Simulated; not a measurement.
A plane-wave DFT run (scalar-relativistic PAW potentials unless the input names others): input and command.

```yaml
crystal:
  lattice:
    - [1.7856025525, 0.0, 0.0]
    - [0.0, 1.7997484435, 0.0]
    - [0.0, 0.0, 3.6492303043]
  atoms:
    - { symbol: B, position: [0.5, 0.0, 0.0] }
    - { symbol: C, position: [0.5, 0.0, 0.5] }
basis:
  ecutwfc: 420
kpoints:
  mp_grid: { grid: [30, 28, 16] }
hamiltonian:
  xc: pbe
scf:
  occupations: { method: gaussian, width: 0.1 }
  mixing: { algorithm: broyden, beta: 1.0, ndim: 1, preconditioner: none }
  max_iter: 80
output:
  forces: true
  eigenvalues: true
  stress: true
```

```bash
dft run input.yaml --threads 1 --pin off --max-ram 2560MiB --backend cpu --events-out ev --progress --plain --runs-dir out
```

Abridged log:
```
Pseudopotentials: kind: paw
Pseudopotential: B, paw, valence charge 3, recommended cutoff 420 eV (normal)
Pseudopotential: C, paw, valence charge 4, recommended cutoff 420 eV (normal)
Functional definition: PBE
Crystal: 2 atoms, lattice volume = 11.727 Å³
Basis set: ecut = 420 eV, 231 PW (Γ), exchange–correlation on 24×30×50 points (8 copies of the dense FFT grid, shifted against one another)
Bands: 8, of which v1, the nominal top of the filled ones, is band 4 counted from 1 (3 counted from 0)
Symmetry: 8 space group operations
Space group: Pmmm (ITA 47), of the structure as read, at distance tolerance 2.3e-5 Å
k-points: 2160 of 13440
Initial density: superposition of atomic densities (neutral atoms: chi_scale 0, normalization atom), corrected by the library's trained network
Initial wavefunctions: pseudopotential atomic-orbital guess
Functional: x = pbe(κ = 0.804, μ = 0.21951497), c = pbe(β = 0.06672455)
SCF iter   1: F=—  HF=-403.333045 eV  |F-HF|=—  |Δ(HF+E_count)|=         —  Δρ=1.98e-2  dr2=1.12e-1  ethr=1.77e-3  ⟨swp⟩=4.6  Hψ=109867  notcnv=0
SCF iter   2: F=—  HF=-403.528662 eV  |F-HF|=—  |Δ(HF+E_count)|=   1.96e-1  Δρ=5.85e-2  dr2=9.42e-1  ethr=1.60e-3  ⟨swp⟩=2.0  Hψ=43245  notcnv=0  defer=793  κ⁻¹=1.0e0(r=1)
SCF iter   3: F=—  HF=-403.308259 eV  |F-HF|=—  |Δ(HF+E_count)|=   2.20e-1  Δρ=6.87e-4  dr2=7.84e-5  ethr=1.60e-3  ⟨swp⟩=2.4  Hψ=37079  notcnv=0  defer=637  κ⁻¹=1.0e0(r=1)
SCF iter   4: F=—  HF=-403.308207 eV  |F-HF|=—  |Δ(HF+E_count)|=   5.25e-5  Δρ=1.44e-4  dr2=1.49e-6  ethr=1.12e-6  ⟨swp⟩=2.3  Hψ=32918  notcnv=0  defer=746  κ⁻¹=1.0e0(r=1)
SCF iter   5: F=—  HF=-403.308207 eV  |F-HF|=—  |Δ(HF+E_count)|=   1.57e-7  Δρ=8.47e-5  dr2=1.68e-6  ethr=1.43e-9  ⟨swp⟩=6.3  Hψ=88061  notcnv=0  κ⁻¹=1.0e0(r=1)
SCF iter   6: F=—  HF=-403.308207 eV  |F-HF|=—  |Δ(HF+E_count)|=   6.27e-7  Δρ=1.23e-4  dr2=4.42e-6  ethr=2.13e-8  ⟨swp⟩=2.1  Hψ=20563  notcnv=0  κ⁻¹=1.0e0(r=1)
SCF iter   7: F=-403.308206 eV  HF=-403.308206 eV  |F-HF|=7.41e-10  |Δ(HF+E_count)|=   1.01e-6  Δρ=3.70e-6  dr2=1.21e-9  ethr=1.43e-9  ⟨swp⟩=3.5  Hψ=71290  notcnv=0
SCF 1 converged in 7 iterations: F = -403.308206 eV  dr2 = 1.21e-9
SCF converged after 7 iterations
Stability not checked: this state was not tested for a lower state beside it, because the mixer in use, unlike msr1, does not test its closes by its own steps (another_mixer; see scf.mixing.algorithm and scf.lower_state_search)
Free energy (F): -403.308206 eV
Harris-Foulkes:  -403.308206 eV  (|F-HF|=7.41e-10)
Internal energy: -403.306062 eV  (E = F + TS)
E sigma→0 (E₀):  -403.307134 eV
Entropy (-TS):   -0.002145 eV (-1.072 meV/atom)
Fermi energy:    12.985055 eV
--- Forces (eV/Å), atoms counted from 1 ---
  atom   1  B      0.00000000     0.00000000     0.00000000
  atom   2  C      0.00000000     0.00000000     0.00000000
--- Stress (GPa, compression-positive) ---
        0.025893       0.000000       0.000000
        0.000000      -0.030494       0.000000
        0.000000       0.000000      -0.001441
  P = ⅓ Tr σ = -0.0020 GPa (-0.020 kbar)
```

One setting here is unusual or wrong in general: mixing far too strong (scf.mixing: not typed → {"algorithm": "broyden", "beta": 1.0, "ndim": 1, "preconditioner": "none"}). For this cell it did little harm to the result: the run converged in 7 SCF iterations with an energy at zero smearing within 0.01 meV/atom of the reference's, pressure 0.00 GPa, largest force 0.000 eV/Å, no gap on the mesh. A reference run on usual settings, whose relaxation ended at this geometry, converged, and the end of its own relaxation has pressure 0.00 GPa, largest force 0.000 eV/Å, no gap on the mesh.

Timing: of two timed runs behind this (inputs of 2 atoms), the shorter needed 38 s of wall time and the longer 8.8 min, on one thread (processor not recorded). Among them: PBE cell relaxation, 8.8 min. The program was a development build.
